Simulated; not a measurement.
Input:

Input:
```yaml
crystal:
  lattice:
    - [0.0, 5.178781244, 5.178781244]
    - [5.178781244, 0.0, 5.178781244]
    - [5.178781244, 5.178781244, 0.0]
  atoms:
    - { symbol: Rb, position: [0.75, 0.75, 0.75] }
    - { symbol: Rb, position: [0.25, 0.25, 0.25] }
    - { symbol: Sc, position: [0.0, 0.0, 0.0] }
    - { symbol: Ag, position: [0.5, 0.5, 0.5] }
    - { symbol: Cl, position: [0.7602581958, 0.2397418042, 0.2397418042] }
    - { symbol: Cl, position: [0.2397418042, 0.7602581958, 0.7602581958] }
    - { symbol: Cl, position: [0.2397418042, 0.7602581958, 0.2397418042] }
    - { symbol: Cl, position: [0.7602581958, 0.2397418042, 0.7602581958] }
    - { symbol: Cl, position: [0.2397418042, 0.2397418042, 0.7602581958] }
    - { symbol: Cl, position: [0.7602581958, 0.7602581958, 0.2397418042] }
kpoints:
  mp_grid: { grid: [5, 5, 5] }
hamiltonian:
  xc: r2scan
  pseudopotentials: { kind: paw }
scf:
  occupations: { method: gaussian, width: 0.01 }
relax:
  f_tol: 0.01
  max_steps: 60
  cell: { stress_tol: 0.008 }
output: { eigenvalues: true }
```

Output (shortened):

```
Pseudopotential: Rb, paw, valence charge 9
Pseudopotential: Sc, paw, valence charge 11
Pseudopotential: Ag, paw, valence charge 19
Pseudopotential: Cl, paw, valence charge 7
Functional definition: r2SCAN
Crystal: 10 atoms, lattice volume = 277.787 Å³
Basis set: ecut = 500 eV, 7119 PW (Γ), exchange–correlation on 216×216×216 points (64 copies of the dense FFT grid, shifted against one another)
Bands: 55, of which v1, the nominal top of the filled ones, is band 45 counted from 1 (44 counted from 0)
Symmetry: 48 space group operations
Space group: Fm-3m (ITA 225), of the structure as read, at distance tolerance 6.5e-5 Å
k-points: 10 of 125
SCF iter   1: F=—  HF=-22822.221002 eV  |F-HF|=—  |Δ(HF+E_count)|=         —  Δρ=6.24e-3  dr2=1.38e-1  dr2_τ=2.56e-2  ethr=1.77e-3  ⟨swp⟩=8.4  Hψ=2341  notcnv=0  defer=1
preconditioner: auto → Resta (q_TF=auto, 2.261 Å⁻¹)
SCF iter   2: F=—  HF=-22822.269832 eV  |F-HF|=—  |Δ(HF+E_count)|=   4.88e-2  Δρ=2.75e-3  dr2=9.60e-3  dr2_τ=1.89e-3  ethr=1.53e-4  ⟨swp⟩=3.0  Hψ=1142  notcnv=0  defer=49
SCF iter   3: F=—  HF=-22822.269701 eV  |F-HF|=—  |Δ(HF+E_count)|=   1.31e-4  Δρ=1.12e-3  dr2=1.58e-3  dr2_τ=1.59e-4  ethr=1.07e-5  ⟨swp⟩=4.0  Hψ=1037  notcnv=0  defer=49
SCF iter   4: F=—  HF=-22822.269982 eV  |F-HF|=—  |Δ(HF+E_count)|=   2.81e-4  Δρ=2.02e-4  dr2=8.71e-5  dr2_τ=1.12e-5  ethr=1.76e-6  ⟨swp⟩=3.0  Hψ=948  notcnv=0  defer=49
SCF iter   5: F=—  HF=-22822.269894 eV  |F-HF|=—  |Δ(HF+E_count)|=   8.83e-5  Δρ=6.58e-5  dr2=1.08e-5  dr2_τ=1.40e-6  ethr=9.67e-8  ⟨swp⟩=2.0  Hψ=974  notcnv=0  defer=49
SCF iter   6: F=—  HF=-22822.269895 eV  |F-HF|=—  |Δ(HF+E_count)|=   1.40e-6  Δρ=1.67e-5  dr2=7.97e-7  dr2_τ=7.15e-8  ethr=1.20e-8  ⟨swp⟩=2.0  Hψ=941  notcnv=0  defer=49
SCF iter   7: F=-22822.269896 eV  HF=-22822.269896 eV  |F-HF|=1.47e-8  |Δ(HF+E_count)|=   6.26e-7  Δρ=3.70e-6  dr2=5.16e-8  dr2_τ=5.66e-9  ethr=1.11e-10  ⟨swp⟩=12.8  Hψ=2693  notcnv=0
SCF 1 converged in 7 iterations: F = -22822.269896 eV  dr2 = 5.16e-8
relax step   1: F+E_penalty+E_count = -22822.26989584 eV  Δ(F+E_penalty+E_count) = +0.000e0 eV  max|allowed force component| = 5.297e-3 eV/Å  Δτ_max = 0.0000 Å  P = +0.022 GPa  Ω = 277.787 Å³  (7 SCF iters, dr2 threshold 1.00e-7 eV, accepted)
Crystal: 10 atoms, lattice volume = 277.898 Å³
iter 1 solved again at ethr=7.96e-9 eV; its pass at ethr=3.10e-3 eV (dr2=7.16e-6 eV) is discarded
SCF iter   1: F=—  HF=-22822.269882 eV  |F-HF|=—  |Δ(HF+E_count)|=         —  Δρ=3.12e-5  dr2=6.76e-6  dr2_τ=2.30e-5  ethr=7.96e-9  ⟨swp⟩=2.0  Hψ=2342  notcnv=0
preconditioner: auto → Resta (q_TF=auto, 2.261 Å⁻¹)
SCF iter   2: F=—  HF=-22822.269892 eV  |F-HF|=—  |Δ(HF+E_count)|=   1.05e-5  Δρ=1.22e-5  dr2=5.25e-7  dr2_τ=7.49e-8  ethr=7.51e-9  ⟨swp⟩=2.0  Hψ=947  notcnv=0
SCF iter   3: F=—  HF=-22822.269892 eV  |F-HF|=—  |Δ(HF+E_count)|=   4.49e-8  Δρ=6.09e-6  dr2=1.21e-7  dr2_τ=5.58e-9  ethr=5.83e-10  ⟨swp⟩=2.4  Hψ=814  notcnv=0
SCF iter   4: F=—  HF=-22822.269892 eV  |F-HF|=—  |Δ(HF+E_count)|=  2.55e-10  Δρ=1.94e-6  dr2=1.50e-8  dr2_τ=1.32e-9  ethr=1.34e-10  ⟨swp⟩=3.0  Hψ=1059  notcnv=0
SCF iter   5: F=-22822.269892 eV  HF=-22822.269892 eV  |F-HF|=1.11e-9  |Δ(HF+E_count)|=   3.76e-9  Δρ=7.26e-7  dr2=1.20e-9  dr2_τ=6.41e-11  ethr=1.36e-12  ⟨swp⟩=3.0  Hψ=2330  notcnv=0
SCF 2 converged in 5 iterations: F = -22822.269892 eV  dr2 = 1.20e-9
relax step   2: F+E_penalty+E_count = -22822.26989216 eV  Δ(F+E_penalty+E_count) = +3.680e-6 eV  max|allowed force component| = 1.998e-3 eV/Å  Δτ_max = 0.0005 Å  P = +0.001 GPa  Ω = 277.898 Å³  energy of the carried Pulay correction = -1.628e-5 eV  (5 SCF …
Crystal: 10 atoms, lattice volume = 277.898 Å³
iter 1 solved again at ethr=8.93e-7 eV; its pass at ethr=3.10e-3 eV (dr2=8.04e-4 eV) is discarded
SCF iter   1: F=—  HF=-22822.270033 eV  |F-HF|=—  |Δ(HF+E_count)|=         —  Δρ=3.32e-6  dr2=2.34e-8  dr2_τ=8.94e-9  ethr=8.93e-7  ⟨swp⟩=4.4  Hψ=3675  notcnv=0
preconditioner: auto → Resta (q_TF=auto, 2.261 Å⁻¹)
SCF iter   2: F=—  HF=-22822.269919 eV  |F-HF|=—  |Δ(HF+E_count)|=   1.14e-4  Δρ=1.62e-6  dr2=1.01e-8  dr2_τ=5.82e-9  ethr=2.61e-11  ⟨swp⟩=4.1  Hψ=1776  notcnv=0
SCF iter   3: F=—  HF=-22822.269919 eV  |F-HF|=—  |Δ(HF+E_count)|=   1.28e-9  Δρ=9.80e-7  dr2=2.79e-9  dr2_τ=6.97e-10  ethr=1.12e-11  ⟨swp⟩=1.0  Hψ=550  notcnv=0
SCF iter   4: F=—  HF=-22822.269919 eV  |F-HF|=—  |Δ(HF+E_count)|=  9.46e-11  Δρ=3.80e-7  dr2=4.57e-10  dr2_τ=4.90e-11  ethr=3.10e-12  ⟨swp⟩=1.0  Hψ=550  notcnv=0
SCF iter   5: F=—  HF=-22822.269919 eV  |F-HF|=—  |Δ(HF+E_count)|=  1.82e-11  Δρ=6.29e-8  dr2=1.28e-11  dr2_τ=1.25e-12  ethr=1.00e-12  ⟨swp⟩=2.0  Hψ=920  notcnv=0
SCF iter   6: F=—  HF=-22822.269919 eV  |F-HF|=—  |Δ(HF+E_count)|=  3.64e-12  Δρ=3.99e-8  dr2=4.06e-12  dr2_τ=3.71e-13  ethr=1.00e-12  ⟨swp⟩=5.1  Hψ=2249  notcnv=0
SCF iter   7: F=-22822.269919 eV  HF=-22822.269919 eV  |F-HF|=3.64e-12  |Δ(HF+E_count)|=  7.28e-12  Δρ=1.23e-8  dr2=3.42e-13  dr2_τ=5.47e-14  ethr=1.00e-12  ⟨swp⟩=5.0  Hψ=2151  notcnv=0
SCF 3 converged in 7 iterations: F = -22822.269919 eV  dr2 = 3.42e-13
relax step   3: F+E_penalty+E_count = -22822.26991946 eV  Δ(F+E_penalty+E_count) = -2.730e-5 eV  max|allowed force component| = 1.994e-3 eV/Å  Δτ_max = 0.0000 Å  P = +0.001 GPa  Ω = 277.898 Å³  stress off target by 1.22e-3 GPa  SCF on the basis re-selected at …
basis re-selected at this cell: Δ(F+E_penalty+E_count) = -2.730e-5 eV, ΔP = +0.000 GPa vs the last step
the relaxation is at rest under the 48 symmetry operations that the run kept from its start: a minimum is not shown …
SCF converged after 7 iterations
Free energy (F): -22822.269919 eV
Harris-Foulkes:  -22822.269919 eV  (|F-HF|=3.64e-12)
Internal energy: -22822.269919 eV  (E = F + TS)
E sigma→0 (E₀):  -22822.269919 eV
Fermi energy:    5.051341 eV
--- Per-component energies (eV) ---
  E_band       = -974.164095
  E_kinetic    = 2143.025119
  E_local      = -7794.261000  (includes V_loc(G=0)·N_el)
  E_nonlocal   = 677.160877
  E_hartree    = 3014.340043
  E_xc         = -1154.557780
  E_vxc        = -1516.959283  (∫ρ·V_xc dr)
  E_paw        = -14157.642887  (= ΣΔE_a)
  E_vpaw       = -599.139708  (= ΣTr[D̂ρ^β])
  E_aug_tail   = 0.000296  (compensation charges beyond the density's cutoff)
  E_vtau       = 87.329510  (kinetic-family band-sum trace: ∫τ·v_τ [+ j·A + Jᵃ·Aᵃ] dr)
  E_ewald      = -5548.474489
  E_core_change = -1.860098  (= ΣΔE_core)
  E_smearing   =  0.000000  (= −TS)
  E_closure    =  0.000000  (closes the sum)
  Σ components = -22822.269919   (vs F -22822.269919, Δ=0.00e0)
  [band-id]    e_kinetic+e_local+e_nonlocal+2·e_hartree+e_vxc+e_vpaw+e_augmentation_tail+e_vtau = -974.164102   (vs E_band -974.164095, Δ=-7.28e-6)
--- Forces (eV/Å), atoms counted from 1 ---
  atom   1  Rb     0.00000000     0.00000000     0.00000000
  atom   2  Rb     0.00000000     0.00000000     0.00000000
  atom   3  Sc     0.00000000     0.00000000     0.00000000
  atom   4  Ag     0.00000000     0.00000000     0.00000000
  atom   5  Cl    -0.00199395     0.00000000     0.00000000
  atom   6  Cl     0.00199395     0.00000000     0.00000000
  atom   7  Cl     0.00000000    -0.00199395     0.00000000
  atom   8  Cl     0.00000000     0.00199395     0.00000000
  atom   9  Cl     0.00000000     0.00000000    -0.00199395
  atom  10  Cl     0.00000000     0.00000000     0.00199395
  max |Σ_I F_I| component: 1.82e-17 eV/Å
--- Stress (GPa, compression-positive) ---
        0.001221       0.000000       0.000000
        0.000000       0.001221       0.000000
        0.000000       0.000000       0.001221
  P = ⅓ Tr σ = 0.0012 GPa (0.012 kbar)
--- Band table (eV; the first three rows and the last of 10) ---
  k-point 0: bands = ["-88.1733", "-50.8628", "-50.8628", "-50.8628", "-47.7128", "-25.3334", "-25.3334", "-25.3334", "-22.7809", "-22.7775", "-11.5354", "-11.0121", "-11.0121", "-11.0121", "-10.9649", "-10.9649", "-6.3508", "-6.3508", "-6.3508", "-6.3079", …
  k-point 1: bands = ["-88.1733", "-50.8628", "-50.8628", "-50.8628", "-47.7128", "-25.3334", "-25.3334", "-25.3334", "-22.7805", "-22.7778", "-11.5012", "-11.0607", "-11.0104", "-11.0104", "-10.9687", "-10.9687", "-6.3420", "-6.3420", "-6.3290", "-6.3071", …
  k-point 2: bands = ["-88.1733", "-50.8628", "-50.8628", "-50.8628", "-47.7128", "-25.3334", "-25.3334", "-25.3334", "-22.7796", "-22.7786", "-11.4215", "-11.1632", "-11.0067", "-11.0067", "-10.9758", "-10.9758", "-6.3237", "-6.3237", "-6.3101", "-6.3101", …
  k-point 9: bands = ["-88.1733", "-50.8628", "-50.8628", "-50.8628", "-47.7128", "-25.3334", "-25.3334", "-25.3334", "-22.7793", "-22.7788", "-11.3902", "-11.1719", "-11.0256", "-11.0192", "-10.9900", "-10.9681", "-6.3102", "-6.3030", "-6.3016", "-6.2939", …
--- Relaxed structure (2 steps of the walk, 2 accepted, 1 SCFs on fresh bases) ---
  F+E_penalty+E_count = -22822.26991946 eV   max|allowed force component| = 1.994e-3 eV/Å   (the final SCF, on the basis selected at the relaxed cell)
  cell:  # Å, volume = 277.8976 Å³
    - [0.0, 5.1794650807921725, 5.1794650807921725]
    - [5.1794650807921725, 0.0, 5.1794650807921725]
    - [5.1794650807921725, 5.1794650807921725, 0.0]
  atoms:
    - { symbol: Rb, position: [0.7499999999999999, 0.7499999999999999, 0.7499999999999999] }
    - { symbol: Rb, position: [0.24999999999999997, 0.24999999999999997, 0.24999999999999997] }
    - { symbol: Sc, position: [0.0, 0.0, 0.0] }
    - { symbol: Ag, position: [0.49999999999999994, 0.49999999999999994, 0.49999999999999994] }
    - { symbol: Cl, position: [0.7602145127868544, 0.23978548721314552, 0.23978548721314558] }
    - { symbol: Cl, position: [0.23978548721314563, 0.7602145127868543, 0.7602145127868543] }
    - { symbol: Cl, position: [0.23978548721314552, 0.7602145127868544, 0.23978548721314558] }
    - { symbol: Cl, position: [0.7602145127868543, 0.23978548721314563, 0.7602145127868543] }
    - { symbol: Cl, position: [0.23978548721314552, 0.23978548721314552, 0.7602145127868544] }
    - { symbol: Cl, position: [0.7602145127868543, 0.7602145127868543, 0.23978548721314563] }
```

Cost: roughly 70 core-seconds on shared cores.

The workflow started from a Materials Project entry (that database holds measured and hypothetical structures alike); the Crystallography Open Database copy checked does not list it. Whether it is the stable phase at ambient conditions was not checked. The r²SCAN relaxation kept the symmetry of its start; whether a distortion lowers the energy is not shown. The run is not spin-polarised. Scalar-relativistic: spin–orbit coupling is off unless named, which matters more the heavier the elements.

Potentials: the later of the program's two PAW sets.

The program is a plane-wave DFT code.
